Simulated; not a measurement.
## How much do the gradients of SrC2N2O2 depend on the method?

Cell: a refined structure from the COD whose atoms were relaxed with PBE, the cell held.

```cif
data_SrC2N2O2
_symmetry_space_group_name_H-M 'R3c:H'
_symmetry_Int_Tables_number 161
_cell_length_a 11.8620
_cell_length_b 11.8620
_cell_length_c 12.6980
_cell_angle_alpha 90.000
_cell_angle_beta 90.000
_cell_angle_gamma 120.000
loop_
_atom_site_label
_atom_site_type_symbol
_atom_site_symmetry_multiplicity
_atom_site_Wyckoff_symbol
_atom_site_fract_x
_atom_site_fract_y
_atom_site_fract_z
Sr Sr 18 b 0.0050 0.6483 0.6206
C7 C 18 b 0.9773 0.8785 0.7627
C13 C 18 b 0.9571 0.8726 0.5028
N19 N 18 b 0.0449 0.1317 0.5044
N25 N 18 b 0.1020 0.9762 0.7617
O31 O 18 b 0.9121 0.7485 0.4970
O37 O 18 b 0.5748 0.8599 0.4341
```

One atom of each set is listed; the run and its k-mesh use a cell of 42 atoms with edges of 8.05, 8.05, 8.05 Å.

First run. Level of theory: DFT, PBE, plane waves and PAW, scalar-relativistic, 420 eV cutoff, Γ-centred 3×3×3 k-points, Fermi–Dirac smearing 0.02 eV.

| site | V_zz (10²¹ V/m²) | η |
| --- | --- | --- |
| Sr | -7.99 | 0.57 |
| C7 | 2.61 | 0.22 |
| C13 | 2.62 | 0.16 |
| N19 | 5.24 | 0.96 |
| N25 | -5.36 | 0.94 |
| O31 | -11.70 | 1.00 |
| O37 | 11.77 | 0.92 |

Second run. The same atoms and settings, except that the functional is r2SCAN and the cutoff is 500 eV.

Task: What does the second run give?

Result: 

```
site   V_zz     η  change of V_zz
  Sr  -8.14  0.54           -0.15
  C7   3.04  0.18           +0.43
 C13   3.05  0.12           +0.43
 N19   5.44  0.94           +0.20
 N25  -5.47  0.97           -0.11
 O31  12.20  1.00               –
 O37  12.25  0.90           +0.48
```

The largest change of V_zz along a kept axis is on O37, from 11.77 to 12.25. In per cent, |V_zz| changes by +2 on Sr, +17 on C, +2 to +4 on N, +4 on O (all sites that start above 0.5, bar those whose gradient vanishes or changes sign or whose main axis turns by over 40°). On O31 the largest principal value lies along another axis in the second run, so the two V_zz can't be compared directly.

Without spin–orbit coupling (the program notes it for Sr) the gradients can shift by some per cent, and by up to a factor of two, as the program warns.
For the second run: The largest force is 0.5 eV/Å, so the atoms aren't at the calculated equilibrium and relaxing them would move these values.

Cost: of two timed runs behind this (inputs of 42 atoms), the shorter took 2.2 min of wall time and the longer 3.5 min, on one thread of Intel Xeon Platinum 8375C (Ice Lake). Launch command: `dft run input.yaml --threads 1 --pin off --max-ram 3072MiB --backend cpu --events-out ev --progress --plain --runs-dir out`. The hosts were shared with other jobs. The program was a development build.
